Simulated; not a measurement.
B2P3 and its competing phases

Computed with DFT PBE, scalar-relativistic, plane waves, PAW. All cells share a 420 eV cutoff and Γ-centred k meshes spaced about 0.3 Å⁻¹ or finer (0.25 for metals, 2π included). No spin polarisation.

The zero of energy is the elements' standard structures at the same level; no fitted shifts are applied. The references include black phosphorus.

All energies are static (0 K, no zero-point motion). Weakly bound directions are ill-defined at this level, which has no dispersion term (B2P3 P3m1). The reference form of P is held partly by dispersion forces, which this level lacks.

The competitors are the elements and 2 reference phases of this chemical system (from databases or known types: B6P, BP), relaxed at the same level; other known phases may be missing.

The candidate was reached from: a cell proposed by chemical analogy.

```
CELL_PARAMETERS angstrom
3.26048 0.00000 0.00000
-1.63024 2.82366 0.00000
0.00000 0.00000 13.66454
ATOMIC_POSITIONS crystal
B 0.33333 0.66667 0.18569
B 0.33333 0.66667 0.76028
B 0.66667 0.33333 0.37709
B 0.00000 0.00000 0.56879
P 0.33333 0.66667 0.04182
P 0.33333 0.66667 0.61630
P 0.66667 0.33333 0.23269
P 0.00000 0.00000 0.42464
P 0.66667 0.33333 0.80908
P 0.00000 0.00000 0.95563
```

Q: Is it stable, and against what?

A: Not stable. Its formation energy is -0.228 eV/atom. The lowest competing mixture at this composition is this:

```
phase      space group             source  share of atoms  ΔE_f (eV/atom)
    P                -            element          0.2000         -0.0005
   BP  F-43m (No. 216)  Materials Project          0.8000          -0.429
```

The lowest database cell of P (-0.0005) lies slightly below the reference, hence the non-zero entry.

The mixture lies at -0.343 eV/atom, and the candidate lies 115 meV/atom above it (116 meV/atom from unrounded values). The candidate matches no cell in the subsets of the Crystallography Open Database and the Materials Project at hand. It is metastable at best. Phonons aren't part of this comparison. It holds P–P nets (shortest 2.22 Å).
